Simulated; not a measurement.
CsGeI$_{3}$ in space group R3m (No. 160; Cs on 3a, Ge on 3a, I on 9b), DFT-PBE with PAW potentials, all energies at zero smearing, with the estimated change up to a 700 eV cutoff added, with one set of potentials and settings (totals compare only within such a set). Cell of 5 atoms (1 Cs, 1 Ge, 3 I): -32508.746 eV.

```
element                reference phase  E (eV/atom)
-------  -----------------------------  -----------
Cs       P6_3/mmc, 2 atoms in the cell   -5670.7673
Ge          Fd-3m, 2 atoms in the cell   -4294.9847
I            Cmce, 4 atoms in the cell   -7512.9095
```

Formation energy per atom, worked out: (-32508.746 − 1×(-5670.7673) − 1×(-4294.9847) − 3×(-7512.9095))/5 = -0.853 eV/atom (-82 kJ per mol of atoms), at 0 K, without zero-point energy or fitted corrections.

The first step of the workflow began from a Materials Project structure, measured or hypothetical; the Crystallography Open Database files this formula in space group No. 160, but the cells were not matched. Whether it is the stable phase at ambient conditions was not checked. The cell was relaxed with PBE under the symmetry of its start; whether a distortion lowers the energy is not shown. The references are the lowest solids computed at this level, not always the standard phases. Spin–orbit coupling is left out wherever it is not named.

Potentials: the later of the program's two PAW sets.
